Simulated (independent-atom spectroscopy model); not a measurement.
## Simulated characterisation of Cr

Density 7.18 g/cm³ (nominal value); formula mass 52.0 g/mol; mass fractions Cr 100.0 %.

**Neutron scattering length density.** Computed from tabulated neutron scattering lengths and cross sections; absorption goes as the wavelength, and magnetic scattering is left out.

Wavelength 0.5 Å.

| Item | Value |
| --- | --- |
| Scattering length density | 3.02 × 10⁻⁶ Å⁻² |
| Critical q | 0.0123 Å⁻¹ |
| Absorption coefficient | 0.0705 cm⁻¹ |
| Incoherent coefficient | 0.152 cm⁻¹ |
| N × coherent cross section (no crystal structure) | 0.138 cm⁻¹ |
| 1/e length, absorption and incoherent | 44.9 mm |
| X-ray scattering length density at Cu Kα (rₑNΣf₁, Henke) | 55.9 × 10⁻⁶ Å⁻² |

**Neutron scattering length density.** Calculated from tabulated bound coherent scattering lengths (real part) and cross sections, with absorption scaled as 1/v; nuclear scattering only.

Wavelength 10 Å.

* Scattering length density: 3.02 × 10⁻⁶ Å⁻²
* Critical q: 0.0123 Å⁻¹
* Absorption coefficient: 1.41 cm⁻¹
* Incoherent coefficient: 0.152 cm⁻¹
* N × coherent cross section (no crystal structure): 0.138 cm⁻¹
* 1/e length, absorption and incoherent: 6.40 mm
* X-ray scattering length density at Cu Kα (rₑNΣf₁, Henke): 55.9 × 10⁻⁶ Å⁻²

**Neutron scattering length density.** Computed from tabulated neutron scattering lengths and cross sections; absorption goes as the wavelength, and magnetic scattering is left out.

Wavelength 4.75 Å.

| Item | Value |
| --- | --- |
| Scattering length density | 3.02 × 10⁻⁶ Å⁻² |
| Critical q | 0.0123 Å⁻¹ |
| Absorption coefficient | 0.670 cm⁻¹ |
| Incoherent coefficient | 0.152 cm⁻¹ |
| N × coherent cross section (no crystal structure) | 0.138 cm⁻¹ |
| 1/e length, absorption and incoherent | 12.2 mm |
| X-ray scattering length density at Cu Kα (rₑNΣf₁, Henke) | 55.9 × 10⁻⁶ Å⁻² |

**Neutron scattering length density.** Calculated from tabulated bound coherent scattering lengths (real part) and cross sections, with absorption scaled as 1/v; nuclear scattering only.

Wavelength 1.798 Å.

| Item | Value |
| --- | --- |
| Scattering length density | 3.02 × 10⁻⁶ Å⁻² |
| Critical q | 0.0123 Å⁻¹ |
| Absorption coefficient | 0.254 cm⁻¹ |
| Incoherent coefficient | 0.152 cm⁻¹ |
| N × coherent cross section (no crystal structure) | 0.138 cm⁻¹ |
| 1/e length, absorption and incoherent | 24.6 mm |
| X-ray scattering length density at Cu Kα (rₑNΣf₁, Henke) | 55.9 × 10⁻⁶ Å⁻² |
